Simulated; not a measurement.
CdTe:
```
CELL_PARAMETERS angstrom
      0.00000     2.99864     2.99864
      2.99864     0.00000     2.99864
      2.99864     2.99864     0.00000
ATOMIC_POSITIONS crystal
  Te 0.00000 0.00000 0.00000
  Cd 0.50000 0.50000 0.50000
```

Relaxed with PBEsol. Special points in fractions of this cell's reciprocal vectors: Γ (0.000, 0.000, 0.000); X (0.500, 0.000, 0.500); U (0.625, 0.250, 0.625); K (0.375, 0.375, 0.750); L (0.500, 0.500, 0.500); W (0.500, 0.250, 0.750).

Problem. List the band energies nearest the Fermi level at these points for PBEsol in a plane-wave PAW code.

Solution. In eV from the Fermi level; about four levels below and three above (degenerate sets whole), none deeper than 8.9 eV; points with the same levels are listed once.

```csv
k,below,above
Γ,-8.27 -8.27 -8.27 -0.49 -0.49 -0.49,0.54 7.19 7.19 7.19
X,-4.42 -2.23 -2.23 -1.32,4.14 9.45 9.45
U,-7.64 -4.07 -3.88 -1.56,0.72 5.51 7.14
L,-8.39 -8.17 -8.17 -5.43,0.03 0.03 2.64
W,-7.56 -3.58 -3.46 -3.46,2.53 4.78 6.68 6.68
```

Space group Fm-3m (rock salt). This is a known high-pressure phase of the composition, computed here at zero pressure and temperature. The cell was relaxed with PBEsol under the symmetry of its start; of distortions, only those at the zone centre were tested. Spin–orbit coupling is left out wherever it is not named.

Potentials: the later of the program's two PAW sets.
